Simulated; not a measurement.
Input file for the unnamed code:

Unnamed-code input:
```yaml
crystal:
  lattice:
    - [-2.2429964458, 2.2429964458, 3.4061709506]
    - [2.2429964458, -2.2429964458, 3.4061709506]
    - [2.2429964458, 2.2429964458, -3.4061709506]
  atoms:
    - { symbol: B, position: [0.25, 0.75, 0.5] }
    - { symbol: As, position: [0.0, 0.0, 0.0] }
    - { symbol: O, position: [0.1429323738, 0.0253650082, 0.4333315836] }
    - { symbol: O, position: [0.9746349918, 0.4079665754, 0.1175673656] }
    - { symbol: O, position: [0.5920334246, 0.7096007902, 0.5666684164] }
    - { symbol: O, position: [0.2903992098, 0.8570676262, 0.8824326344] }
kpoints:
  mp_grid: { grid: [9, 9, 9] }
  band_path:
    path:
      - [[0.0, 0.0, 0.0], [0.0, 0.0, 0.5], [0.25, 0.25, 0.25], [0.0, 0.5, 0.0], [0.0, 0.0, 0.0], [0.5, 0.5, -0.5], [0.3584087403, 0.6415912597, -0.3584087403]]  # Γ-X-P-N-Γ-M-S
      - [[-0.3584087403, 0.3584087403, 0.3584087403], [0.0, 0.0, 0.0]]  # S_0-Γ
      - [[0.0, 0.0, 0.5], [-0.2168174806, 0.2168174806, 0.5]]  # X-R
      - [[0.5, 0.5, -0.2168174806], [0.5, 0.5, -0.5]]  # G-M
      - [VBM, CBM]
    npoints: 12
hamiltonian:
  xc: r2scan
  pseudopotentials: { kind: paw }
scf:
  n_extra_bands: 12
  convergence: { dr2_threshold: 0.0000000001 }
  occupations: { method: fixed }
checkpoint: { write: static.run }
output:
  forces: true
  stress: true
  eigenvalues: true
  cutoff_correction: 700 eV
  dos:
    e_range: [-15.0, 12.0]
    de: 0.05
    nscf_kmesh: { grid: [13, 13, 13] }
    projected: { site_lists: { cell: [As, B, O] } }
```

Output (shortened):

```
Pseudopotentials: kind: paw
Pseudopotential: B, paw, valence charge 3
Pseudopotential: As, paw, valence charge 15
Pseudopotential: O, paw, valence charge 6
Functional definition: r2SCAN
Crystal: 6 atoms, lattice volume = 68.546 Å³
Basis set: ecut = 500 eV, 1769 PW (Γ), exchange–correlation on 144×144×144 points (64 copies of the dense FFT grid, shifted against one another)
Bands: 33, of which v1, the nominal top of the filled ones, is band 21 counted from 1 (20 counted from 0)
Symmetry: 4 space group operations
Space group: I-4 (ITA 82), of the structure as read, at distance tolerance 4.1e-5 Å
k-points: 105 of 729 (time reversal used)
PAW frozen core: B, regenerated for the run's functional
PAW frozen core: As, regenerated for the run's functional
PAW frozen core: O, regenerated for the run's functional
Initial wavefunctions: pseudopotential atomic-orbital guess
Eigensolver: davidson
Functional: x = r2scan, c = r2scan; τ floored in thin density (d = 2e-4 eV/Å³)
SCF iter   1: F=—  HF=-7295.869251 eV  |F-HF|=—  |Δ(HF+E_count)|=         —  Δρ=8.41e-3  dr2=3.82e-2  dr2_τ=5.15e-1  ethr=1.77e-3  ⟨swp⟩=5.0  Hψ=13475  notcnv=0  defer=1025
all-band conjugate gradients solve this SCF's bands
preconditioner: auto → none
SCF iter   2: F=—  HF=-7296.016346 eV  |F-HF|=—  |Δ(HF+E_count)|=   1.47e-1  Δρ=4.84e-3  dr2=5.67e-3  dr2_τ=1.17e-3  ethr=9.10e-5  ⟨swp⟩=3.0  Hψ=6429  notcnv=0  defer=1050
SCF iter   3: F=—  HF=-7296.016838 eV  |F-HF|=—  |Δ(HF+E_count)|=   4.92e-4  Δρ=1.55e-3  dr2=9.78e-4  dr2_τ=1.29e-4  ethr=1.35e-5  ⟨swp⟩=2.0  Hψ=3912  notcnv=0  defer=1050
SCF iter   4: F=—  HF=-7296.016861 eV  |F-HF|=—  |Δ(HF+E_count)|=   2.27e-5  Δρ=3.71e-4  dr2=6.04e-5  dr2_τ=7.63e-6  ethr=2.33e-6  ⟨swp⟩=2.0  Hψ=4145  notcnv=0  defer=1050
SCF iter   5: F=—  HF=-7296.016846 eV  |F-HF|=—  |Δ(HF+E_count)|=   1.46e-5  Δρ=1.06e-4  dr2=2.55e-6  dr2_τ=3.82e-7  ethr=1.44e-7  ⟨swp⟩=2.0  Hψ=4850  notcnv=0  defer=865
SCF iter   6: F=—  HF=-7296.016847 eV  |F-HF|=—  |Δ(HF+E_count)|=   1.69e-7  Δρ=2.84e-5  dr2=1.99e-7  dr2_τ=2.23e-8  ethr=6.08e-9  ⟨swp⟩=2.0  Hψ=4490  notcnv=0  defer=820
SCF iter   7: F=—  HF=-7296.016847 eV  |F-HF|=—  |Δ(HF+E_count)|=   2.06e-7  Δρ=4.05e-6  dr2=2.84e-9  dr2_τ=5.48e-10  ethr=4.73e-10  ⟨swp⟩=3.0  Hψ=5204  notcnv=0  defer=820
SCF iter   8: F=-7296.016847 eV  HF=-7296.016847 eV  |F-HF|=2.55e-11  |Δ(HF+E_count)|=   6.11e-9  Δρ=3.52e-7  dr2=5.69e-11  dr2_τ=7.43e-12  ethr=1.00e-12  ⟨swp⟩=9.9  Hψ=23015  notcnv=0
SCF 1 converged in 8 iterations: F = -7296.016847 eV  dr2 = 5.69e-11
NSCF: frozen V_eff on 36 k-points
NSCF: frozen V_eff on 36 k-points
NSCF: frozen V_eff on 36 k-points
NSCF: frozen V_eff on 36 k-points
NSCF: frozen V_eff on 9 k-points
NSCF: frozen V_eff on 13 k-points
NSCF: frozen V_eff on 10 k-points
NSCF: frozen V_eff on 10 k-points
NSCF: frozen V_eff on 3 k-points
NSCF: frozen V_eff on 125 k-points
NSCF: frozen V_eff on 301 k-points
SCF converged after 8 iterations
Free energy (F): -7296.016847 eV
Harris-Foulkes:  -7296.016847 eV  (|F-HF|=2.55e-11)
Internal energy: -7296.016847 eV  (E = F + TS)
E sigma→0 (E₀):  -7296.016847 eV
Estimated correction to a cutoff of 700 eV: -0.019792 eV
Fermi energy:    3.145885 eV
--- Per-component energies (eV) ---
  E_band       = -461.990448
  E_kinetic    = 860.361683
  E_local      = -4098.345913  (includes V_loc(G=0)·N_el)
  E_nonlocal   = -461.583897
  E_hartree    = 1847.188005
  E_xc         = -395.758035
  E_vxc        = -545.704181  (∫ρ·V_xc dr)
  E_paw        = -2577.591316  (= ΣΔE_a)
  E_vpaw       = 54.125384  (= ΣTr[D̂ρ^β])
  E_aug_tail   = 0.004037  (compensation charges beyond the density's cutoff)
  E_vtau       = 34.776211  (kinetic-family band-sum trace: ∫τ·v_τ [+ j·A + Jᵃ·Aᵃ] dr)
  E_ewald      = -2468.687796
  E_core_change = -1.603613  (= ΣΔE_core)
  E_smearing   =  0.000000  (= −TS)
  E_closure    = 0.000000  (closes the sum)
  Σ components = -7296.016847   (vs F -7296.016847, Δ=0.00e0)
  [band-id]    e_kinetic+e_local+e_nonlocal+2·e_hartree+e_vxc+e_vpaw+e_augmentation_tail+e_vtau = -461.990667   (vs E_band -461.990448, Δ=-2.20e-4)
--- Forces (eV/Å), atoms counted from 1 ---
  atom   1  B      0.00000000     0.00000000     0.00000000
  atom   2  As     0.00000000     0.00000000     0.00000000
  atom   3  O      0.00048803     0.00014510    -0.00095080
  atom   4  O      0.00014510    -0.00048803     0.00095080
  atom   5  O     -0.00048803    -0.00014510    -0.00095080
  atom   6  O     -0.00014510     0.00048803     0.00095080
  max |Σ_I F_I| component: 1.04e-16 eV/Å
--- Stress (GPa, compression-positive) ---
        0.003612       0.000001       0.000000
       -0.000001       0.003612       0.000000
        0.000000       0.000000       0.008709
  P = ⅓ Tr σ = 0.0053 GPa (0.053 kbar)
  The stress holds the Pulay correction. Without it, at fixed plane waves, as pw.x and ABINIT print it: P = -0.0871 GPa
  The stress includes an estimate of the error left by incomplete SCF convergence (largest component 0.0001 GPa).
--- Band table (eV; the first three rows and the last of 105) ---
  k-point 0: bands = ["-33.1307", "-33.1095", "-33.1095", "-32.9924", "-32.9917", "-18.2961", "-15.1510", "-15.1510", "-14.7966", "-7.6278", "-3.4048", "-3.4048", "-2.4686", "-0.0074", "0.7741", "1.4356", "2.4383", "2.4383", "2.6446", "2.6446", "2.6764", "8.6808", "11.7176", "13.9336", "13.9336", "14.4330", "17.7602", "18.2199", "18.2199", "18.3571", "19.7656", "20.1046", "20.3391"]
  k-point 1: bands = ["-33.1307", "-33.1096", "-33.1094", "-32.9924", "-32.9916", "-18.2197", "-15.2776", "-15.1593", "-14.8234", "-7.4938", "-3.5584", "-3.2906", "-2.3547", "-0.0841", "0.8702", "1.4909", "2.2331", "2.4018", "2.4843", "2.6776", "2.7499", "8.9306", "11.8650", "13.5407", "13.9083", "14.7799", "17.6195", "17.7091", "18.3200", "18.8725", "19.6275", "19.9380", "20.2721"]
  k-point 2: bands = ["-33.1307", "-33.1098", "-33.1093", "-32.9923", "-32.9916", "-17.9965", "-15.6164", "-15.1761", "-14.9001", "-7.1312", "-3.8983", "-2.9779", "-2.1378", "-0.2619", "0.9730", "1.5969", "1.7643", "2.3069", "2.3426", "2.7770", "2.8444", "9.4358", "12.2002", "13.0521", "13.8865", "15.2467", "17.2270", "17.3799", "18.1737", "18.7081", "19.3941", "19.9683", "20.8239"]
  k-point 104: bands = ["-33.1310", "-33.1089", "-33.1088", "-32.9924", "-32.9917", "-17.0570", "-16.6607", "-15.2631", "-15.2457", "-5.6547", "-4.0198", "-2.4262", "-2.3275", "0.4036", "0.5675", "0.9587", "1.2191", "1.5086", "1.5751", "3.1116", "3.1303", "10.4439", "12.2085", "12.4328", "12.6532", "16.0760", "17.2591", "18.5680", "18.7616", "19.2679", "19.6962", "20.5854", "20.9385"]
  band table: 33 of 33 bands, residual norms ≤ 1.0e-3 eV
```

Cost: around 2.3 core-minutes (rough) on shared cores.

The first step of the workflow began from a Materials Project structure, measured or hypothetical; the Crystallography Open Database files this formula in space group No. 82, but the cells were not matched. Whether it is the stable phase at ambient conditions was not checked. The cell was relaxed with r²SCAN under the symmetry of its start; its stability against distortions is not shown here. Scalar-relativistic: spin–orbit coupling is off unless named, which matters more the heavier the elements.

Potentials: the later of the program's two PAW sets.

The unnamed code is a plane-wave DFT program.
